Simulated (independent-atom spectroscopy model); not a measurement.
Simulated: specular X-ray reflectivity by Parratt recursion with Névot-Croce roughness and Henke factors; no beam divergence or background; θ is the grazing angle of incidence, not 2θ. Photon energy 17479.3 eV (λ = 0.7093 Å).

Q: A film of Hf lies on InP (density 4.81 g/cm³, roughness 0.25 nm). What thickness, density and surface roughness give this curve?

```tsv
θ (°)	log₁₀ R
0.1	-0.04
0.15	-0.16
0.2	-0.39
0.25	-0.73
0.3	-1.24
0.35	-1.99
0.4	-2.90
0.45	-2.54
0.5	-2.38
0.55	-2.46
0.6	-2.74
0.65	-3.25
0.7	-3.98
0.75	-3.72
0.8	-3.41
0.85	-3.36
0.9	-3.50
0.95	-3.83
1	-4.42
1.05	-4.72
1.1	-4.29
1.15	-4.09
1.2	-4.11
1.25	-4.30
1.3	-4.69
1.35	-5.26
1.4	-5.16
1.45	-4.81
1.5	-4.70
1.55	-4.77
1.6	-5.01
1.65	-5.45
1.7	-5.85
1.75	-5.58
1.8	-5.33
1.85	-5.28
1.9	-5.40
1.95	-5.68
2	-6.13
2.05	-6.30
```

A: The curve was made with thickness 6.04 nm, density 12.49 g/cm³ and roughness 0.21 nm. In a fit the fringe spacing fixes the thickness, the fringe contrast, and the critical angle where the film's is the higher one, the density, and the decay at high angle the roughness. Three successive clear minima on this grid, from 1.05° to 1.7°, give λ/(2Δsin θ) ≈ 6.3 nm without a refraction correction.
